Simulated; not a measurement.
V2OTe2:
```
CELL_PARAMETERS angstrom
      3.92798     0.00000     0.00000
      0.00000     3.92798     0.00000
      0.00000     0.00000    34.00000
ATOMIC_POSITIONS crystal
  O  0.00000 0.00000 0.50000
  V  0.50000 0.00000 0.50000
  V  0.00000 0.50000 0.50000
  Te 0.50000 0.50000 0.55816
  Te 0.50000 0.50000 0.44184
```
The run is spin-polarised.
Free-standing layer in the xy plane with vacuum along z and no interaction between images.

Relaxed with PBE.

**Question.** All from plane-wave PAW PBE, unless another level is named. Give the net moment.

**Answer.** 0.00 μB per atom.

**Question.** What about the magnetic order?

**Answer.** antiferromagnetic.

Space group P4/mmm (V2Se2O-type). The layer was typed in or built on a layer type; whether it exists free-standing was not checked. The cell was relaxed with PBE under the symmetry of its start, as lowered by the spin order; its stability against distortions is not shown here. The final state is antiferromagnetic, chosen from 3 collinear starts compared on coarse meshes (ties went to the first, and starts can fall back to one state), not a proven ground state. No Hubbard U is applied. Scalar-relativistic: spin–orbit coupling is off unless named, which matters more the heavier the elements.

Potentials: the later of the program's two PAW sets.
